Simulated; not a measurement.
Relaxed CaO (rock salt):

```yaml
crystal:
  lattice:
    - [0.00000, 4.70779, 4.70779]
    - [2.35390, 0.00000, 2.35390]
    - [2.35390, 2.35390, 0.00000]
  atoms:
    - { symbol: Ca, position: [0.00000, 0.00000, 0.00000] }
    - { symbol: Ca, position: [0.50000, 0.00000, 0.00000] }
    - { symbol: O, position: [0.25000, 0.50000, 0.50000] }
    - { symbol: O, position: [0.75000, 0.50000, 0.50000] }
```

The atoms are displaced by Q × the pattern below (from a DFPT mode at L = (0.5, 0.0, 0.0), largest move 1; Q in Å), at fixed cell. It is one choice among 2 degenerate patterns. (q is in reciprocal vectors of the primitive cell; the cell shown is doubled to hold the pattern.)

| atom | x | y | z |
|---|---|---|---|
| O3 | 0.285 | -0.520 | 0.805 |
| O4 | -0.285 | 0.520 | -0.805 |

Atoms not listed stay in place.

These are LDA (plane waves to 420 eV, PAW, scalar-relativistic) values and carry that method's errors. k mesh 6×12×12 (Γ-centred), Fermi-Dirac smearing 0.05 eV. E stands for the smeared free energy. CaO was relaxed with its symmetry unable to fall. The relaxation of CaO began in Cmce and ended in this group. The zero of ΔE is the undisplaced structure.

| Q (Å) | ΔE (meV/cell) |
|---|---|
| -0.1000 | 62.0 |
| -0.0833 | 43.0 |
| -0.0667 | withheld |
| -0.0500 | 15.5 |
| -0.0333 | 6.9 |
| -0.0167 | 1.7 |
| 0.0000 | 0.0 |
| 0.0167 | 1.7 |
| 0.0333 | 6.9 |
| 0.0500 | 15.5 |
| 0.0667 | withheld |
| 0.0833 | 43.0 |
| 0.1000 | 62.0 |

Question: Fit an even polynomial form (powers 2, 4) to the given rows and predict ΔE at Q = -0.0667.

Answer: Least squares on the 11 given rows: ΔE = (6198)·Q² + (179.7)·Q⁴, in meV/cell with Q in Å; root-mean-square residual 0.02 meV/cell. At -0.0667 the fit gives 27.6 meV/cell; the calculation gives 27.5 meV/cell, so the interpolation is off by 0.1 (+0.4 %). The quadratic term alone would give 27.6 meV/cell. The Q⁴ coefficient is not meaningful here: its contribution is smaller than the rounding of the table (0.1 meV), so these rows show only that the well is nearly harmonic. The miss of 0.1 is also of the size of that rounding.

(For displaced atoms, the force is minus the slope of the energy, and its curvature is a force constant, which sets phonon frequencies.)
